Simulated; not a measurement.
Nb$_{2}$OTe$_{2}$:
```xyz
5
Lattice="4.1657 0.0000 0.0000 0.0000 4.1657 0.0000 0.0000 0.0000 34.0000" Properties=species:S:1:pos:R:3 pbc="T T F"
O      0.0000     0.0000    17.0000
Nb     2.0829     0.0000    17.0000
Nb     0.0000     2.0829    17.0000
Te     2.0829     2.0829    19.0494
Te     2.0829     2.0829    14.9506
```
Free-standing layer in the xy plane with vacuum along z and no interaction between images.

Relaxed with PBE.

Problem. All from PBE (plane waves, PAW), unless another level is named. Give the highest zone-centre frequency.

Solution. 517 cm^-1.

Problem. Predict the dynamical stability at Γ.

Solution. unstable, down to 80i cm⁻¹.

Space group P4/mmm (V2Se2O-type). The layer was typed in or built on a layer type; whether it exists free-standing was not checked. The PBE relaxation kept the symmetry of its start. The workflow began spin-polarised and lost its moments. As this level gives no gap, phonon frequencies hold no LO–TO term and depend on the k-mesh and smearing (Fermi–Dirac, 0.1 eV here). Scalar-relativistic: spin–orbit coupling is off unless named, which matters more the heavier the elements.

Potentials: the later of the program's two PAW sets.
